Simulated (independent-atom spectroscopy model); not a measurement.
## X-ray fluorescence of CaMgAsO₄F

Material: CaMgAsO₄F, density 3.626 g/cm³ (from a DFT-relaxed cell). Calculated with the Sherman equation for a thick sample under monochromatic light: primary fluorescence only, ideal detector. Only a fixed set of main lines is modelled (Kα, Kβ; from Sc Lℓ, Lη, Lα, Lβ1-4,6,15, Lγ1-3; from Gd Mα and Mβ, which are rough), and Siegbahn partners within 80 eV are merged at their weighted mean. Lines under 1 keV or 0.3 % are left out.

Conditions: 30 keV photons, incidence 30°, take-off 60° from the surface.

```csv
energy (keV),assignment,relative intensity,depth (μm)
3.690,"Ca Kα1,2",0.53,7.2
10.532,"As Kα1,2",100.0,58
11.724,"As Kβ1,3",18.1,72
11.864,As Kβ2,0.69,74
```

The depth is the 1/e sampling depth of each line in this geometry.

Task: How do the shares of the listed intensity compare with the atomic fractions?

Result: As: 99.6 % of the intensity, 12.5 % of the atoms; Ca: 0.4 % of the intensity, 12.5 % of the atoms. Excitation, fluorescence yield and absorption in the matrix differ from line to line. No peak is listed for Mg, O, F (not excited, outside the range or under the cut).
